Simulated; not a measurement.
# LaAs: reading a single point

```
La As
1.0
     0.00000    3.09595    3.09595
     3.09595    0.00000    3.09595
     3.09595    3.09595    0.00000
La As
1 1
Cartesian
  0.0000 0.0000 0.0000
  3.0959 3.0959 3.0959
```

Method: r2SCAN, no spin polarisation; PAW, plane waves to 500 eV, 9×9×9 Γ-centred mesh, fermi-dirac occupations (width 0.1 eV), atoms fixed.

Task: Which orbitals make up the band edges?

Result: Within 0.7 eV of the edges, the states project mainly on As p (70 %) and La d (18 %) below the gap and on La d (80 %) above it.

Task: What does the stress say?

Result: The pressure is 0.3 GPa (compression positive), so with the atoms held at these fractions the cell is close to zero pressure.

Task: Which element gives electrons and which takes them?

Result: Bader charges in e: La +1.69, As -1.69. In the mean La gives up most and As takes most.

Task: Metal or insulator? Give the gap.

Result: The gap is 0.07 eV, indirect (the least direct gap found is 0.40 eV). A semilocal functional usually gives too small a gap.

Task: Is it stable against the elements?

Result: -1.84 eV an atom against the elements' usual phases (free molecules for gases, crystals otherwise, with no correction for O₂ or N₂), so it is bound against them; other compounds may still compete. Relaxing would lower it.

Origin: a known structure type with other elements, at an estimated volume, so it need not be a known compound. Caveats: the gap is not wide against the smearing; f levels without a U or exact exchange are poorly placed.

Cost: the run behind this (2 atoms in its input) took 18 s (wall time) on one thread (processor not recorded). The program was a development build.
